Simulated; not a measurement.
Values for one crystal, relaxed and computed with DFT-PBEsol with PAW potentials; other levels are named.

```yaml
volume_per_atom: 41.03 Å³
band_gap: 4.89 eV (indirect)
valence_band_maximum: at X
Pressure derivative B′: 5.3
electron_effective_mass: 0.40 mₑ (isotropic)
Gap with spin–orbit coupling: 4.82 eV
Hole effective mass with spin–orbit coupling: 1.2, 1.2, 8.9 mₑ (principal values)
```

Which compound is it?
A) CsCl, rock salt
B) GaN, rock salt
C) NiCl2, R-3m (Ni on 3a, Cl on 6c)
D) YN, P4/nmm (Y on 2c, N on 2a)

A, CsCl, rock salt

Space group Fm-3m (rock salt). The workflow started from a Materials Project entry (that database holds measured and hypothetical structures alike); the Crystallography Open Database files this formula in space group No. 225, but the cells were not matched. It is not the phase usual at ambient conditions (space group No. 221). The PBEsol relaxation kept the symmetry of its start; whether a distortion lowers the energy is not shown. Spin–orbit coupling is left out wherever it is not named.

Potentials: the later of the program's two PAW sets.
